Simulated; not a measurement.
The relaxed structure here is a generated cell of CoSi2: the first start was made by placing the elements on the sites of a structure type, and the end was not matched to a known phase here, so it may be hypothetical. Known forms of CoSi2 include space group No. 225.

One stationary structure of CoSi2. Level of theory: PBE (plane waves to 420 eV, PAW, scalar-relativistic).

```xyz
12
Lattice="1.9785 -3.3268 0.0000 1.9785 3.3268 0.0000 0.0000 0.0000 11.9355" Properties=species:S:1:pos:R:3 pbc="T T T"
Si     1.9785     2.1599     2.9839
Si     1.9785    -2.1599     8.9516
Si     2.4579     0.0000     0.0000
Si     1.4992     0.0000     5.9678
Si     2.3394     2.2830    10.2778
Si     1.6177     2.2830     7.6254
Si     2.3394    -2.2830     1.6577
Si     1.6177    -2.2830     4.3101
Co     1.4003     2.2235     5.2473
Co     2.5568     2.2235     0.7204
Co     1.4003    -2.2235     6.6882
Co     2.5568    -2.2235    11.2151
```

### Question
Determine the symmetry and give the standard cell with its independent sites.

### Answer
Space group C222₁ (No. 20); a = 3.9571 Å, b = 6.6535 Å, c = 11.9355 Å, α = 90.00°, β = 90.00°, γ = 90.00°

```json
[
 {"atom": "Si", "site": "4b", "symmetry": ".2.", "x": "0.0000", "y": "0.1754", "z": "0.7500"},
 {"atom": "Si", "site": "4a", "symmetry": "2..", "x": "0.6211", "y": "0.0000", "z": "0.0000"},
 {"atom": "Si", "site": "8c", "symmetry": "1", "x": "0.0912", "y": "0.1569", "z": "0.1389"},
 {"atom": "Co", "site": "8c", "symmetry": "1", "x": "0.1461", "y": "0.8342", "z": "0.0604"}
]
```

### Question
Give the shortest distances between elements (the closest pairs, up to four, under 3.6 Å).

### Answer
Co–Si 2.30 Å; Si–Si 2.37 Å; Co–Co 2.64 Å.

```yaml
volume_per_atom: 13.09 Å³
band_gap: no gap (metallic)
Density of states at the Fermi level: about 0.48 states/eV/atom (0.05 eV Fermi–Dirac broadening, 11×11×4 k-mesh)
magnetic_moment: zero (the starting moments vanished)
```

No spin polarisation in the result: the starting moments vanished. A magnetic state may lie lower.

The run could not lose the symmetry of its start, so the end can be a saddle point.
